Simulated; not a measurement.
CsSnI₃ (cubic perovskite, Pm-3m) under volume change, the unnamed program at the HSE06 level (PAW), scaled uniformly.

```json
[
 {"V (Å³/atom)": "44.659", "E − E(relaxed) (meV/atom)": "24.5", "P (GPa)": "1.94", "gap on the k-mesh (eV)": "0.28"},
 {"V (Å³/atom)": "46.131", "E − E(relaxed) (meV/atom)": "10.3", "P (GPa)": "1.18", "gap on the k-mesh (eV)": "0.46"},
 {"V (Å³/atom)": "47.603", "E − E(relaxed) (meV/atom)": "2.4", "P (GPa)": "0.54", "gap on the k-mesh (eV)": "0.62"},
 {"V (Å³/atom)": "49.076", "E − E(relaxed) (meV/atom)": "0.0", "P (GPa)": "0.00", "gap on the k-mesh (eV)": "0.77"},
 {"V (Å³/atom)": "50.548", "E − E(relaxed) (meV/atom)": "2.2", "P (GPa)": "-0.46", "gap on the k-mesh (eV)": "0.91"},
 {"V (Å³/atom)": "52.020", "E − E(relaxed) (meV/atom)": "?", "P (GPa)": "?", "gap on the k-mesh (eV)": "?"},
 {"V (Å³/atom)": "53.492", "E − E(relaxed) (meV/atom)": "?", "P (GPa)": "?", "gap on the k-mesh (eV)": "?"}
]
```

Question: What belongs in the gaps?

Answer: 
- 53.492, E − E(relaxed) (meV/atom): 17.5
- 53.492, P (GPa): -1.17
- 53.492, gap on the k-mesh (eV): 1.16
- 52.020, E − E(relaxed) (meV/atom): 8.2
- 52.020, P (GPa): -0.84
- 52.020, gap on the k-mesh (eV): 1.04

Question: What does a third-order Birch–Murnaghan fit give for V₀, B₀ and B′?

Answer: V₀ = 49.07 Å³/atom, B₀ = 16.6 GPa, B′ = 4.6.

Question: How does the gap respond to pressure near equilibrium?

Answer: dE_g/d ln V ≈ 4.9 eV, so dE_g/dP = −(dE_g/d ln V)/B₀ ≈ -290 meV/GPa (for the gap sampled on this mesh).

This is a known high-temperature phase of the composition, computed here at zero temperature. The HSE06 relaxation kept the symmetry of its start; whether a distortion lowers the energy is not shown. Scalar-relativistic: spin–orbit coupling is off unless named, which matters more the heavier the elements.

Potentials: the later of the program's two PAW sets.
